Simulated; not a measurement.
AlRh:
```
AlRh
1.0
    2.97153     0.00000     0.00000
    0.00000     2.97153     0.00000
    0.00000     0.00000     2.97153
Al Rh
1 1
Direct
  0.50000   0.50000   0.50000
  0.00000   0.00000   0.00000
```

Relaxed with PBEsol. Special points in fractions of this cell's reciprocal vectors: Γ (0.000, 0.000, 0.000); X (0.000, 0.500, 0.000); M (0.500, 0.500, 0.000); R (0.500, 0.500, 0.500).

**Question.** List the band energies nearest the Fermi level at these points for DFT-PBEsol with spin–orbit coupling with PAW potentials.

**Answer.** In eV from the Fermi level; about four levels below and three above (degenerate sets whole), none deeper than 8.9 eV; points with the same levels are listed once.

```json
[
 {"k": "Γ", "below": "-1.84 -1.84 -1.84 -1.84 -1.59 -1.59", "above": "4.81 4.81 5.11 5.11 5.11 5.11"},
 {"k": "X", "below": "-3.22 -3.22 -1.54 -1.54", "above": "0.26 0.26 6.58 6.58"},
 {"k": "M", "below": "-2.51 -2.51 -0.59 -0.59", "above": "3.43 3.43 4.43 4.43"},
 {"k": "R", "below": "-0.51 -0.51 -0.51 -0.51", "above": "1.78 1.78 2.41 2.41"}
]
```

Space group Pm-3m (CsCl type). A made-up cell: these elements were put on the sites of a structure type; the Crystallography Open Database copy checked does not list it. Whether it is the stable phase at ambient conditions was not checked. The PBEsol relaxation kept the symmetry of its start; of distortions, only those at the zone centre were tested. No spin polarisation was allowed.

Potentials: the earlier of the program's two PAW sets. The files were generated under PBE; for other functionals the program regenerates the frozen cores, and for LDA and PBEsol the local potential too.
